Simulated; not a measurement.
hypothetical Ag (diamond)

```
Ag
1.0
    0.00000     6.21783     6.21783
    3.10891     3.10891     6.21783
    3.10891     3.10891     0.00000
Ag
4
Direct
  0.00000   0.75000   0.75000
  0.50000   0.75000   0.75000
  0.00000   0.50000   0.50000
  0.50000   0.50000   0.50000
```

The atoms are displaced by Q × the pattern below (from a DFPT mode at X = (0.5, 0.5, 0.0), largest move 1; Q in Å), at fixed cell. It is one choice among 2 degenerate patterns. (q is in reciprocal vectors of the primitive cell; the cell shown is doubled to hold the pattern.)

| atom | x | y | z |
|---|---|---|---|
| Ag1 | 0.581 | 0.814 | 0.000 |
| Ag2 | -0.581 | -0.814 | 0.000 |
| Ag3 | 0.814 | 0.581 | 0.000 |
| Ag4 | -0.814 | -0.581 | 0.000 |

Calculation: PBE (plane waves to 420 eV, PAW, scalar-relativistic). k mesh 13×13×13 (Γ-centred), Fermi-Dirac smearing 0.05 eV. With partly filled bands, energies and forces of such displacements shift with the k mesh and the smearing. Ag was placed on the diamond prototype; in this space group it isn't among the measured cells at hand, so it is a hypothetical phase, unless it forms under other conditions; the measured ambient cells at hand have space group No. 225. Ag was relaxed with its symmetry unable to fall.

```
Q (Å)   −dE/dQ from forces (eV/Å)
------  -------------------------
-0.660                     -0.030
-0.550                     -0.251
-0.440                     -0.470
-0.330                     -0.596
-0.220                     -0.556
-0.110                     -0.336
0.000                       0.000
0.110                       0.336
0.220                       0.556
0.330                       0.596
0.440                       0.470
0.550                       0.251
0.660                       0.030
```

What harmonic wavenumber does the curvature at Q = 0 give?

45i cm⁻¹. E″ = -3.24 eV/Å², M = Σ mᵢ|uᵢ|² = 431.5 u, ν̃ = 521.5·√(|E″|/M), imaginary since E″ < 0.

(For displaced atoms, the force is minus the slope of the energy, and its curvature is a force constant, which sets phonon frequencies.)
